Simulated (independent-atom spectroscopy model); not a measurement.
Simulated: specular X-ray reflectivity by Parratt recursion with Névot-Croce roughness and Henke factors; no beam divergence or background; θ is the grazing angle of incidence, not 2θ. Photon energy 8047.8 eV (λ = 1.5406 Å).

**Question.** A film of TiO₂ lies on SrTiO₃ (density 5.12 g/cm³, roughness 0.66 nm). What thickness, density and surface roughness give this curve?

(θ (°), log₁₀ R): (0.100, -0.02), (0.150, -0.03), (0.200, -0.05), (0.250, -0.09), (0.300, -0.57), (0.350, -0.97), (0.400, -1.53), (0.450, -2.37), (0.500, -2.16), (0.550, -2.20), (0.600, -2.61), (0.650, -3.24), (0.700, -3.08), (0.750, -2.99), (0.800, -3.24), (0.850, -3.84), (0.900, -4.01), (0.950, -3.73), (1.000, -3.79), (1.050, -4.21), (1.100, -4.92), (1.150, -4.58), (1.200, -4.40), (1.250, -4.60), (1.300, -5.25), (1.350, -5.73), (1.400, -5.16), (1.450, -5.11), (1.500, -5.46), (1.550, -6.52), (1.600, -6.23), (1.650, -5.78), (1.700, -5.86), (1.750, -6.39)

**Answer.** The curve was made with thickness 18.6 nm, density 3.8 g/cm³ and roughness 0.9 nm. In a fit the fringe spacing fixes the thickness, the fringe contrast the density (the film is lighter than the substrate, whose critical angle can dominate), and the decay at high angle the roughness. Three successive clear minima on this grid, from 1.1° to 1.55°, give λ/(2Δsin θ) ≈ 20 nm without a refraction correction.
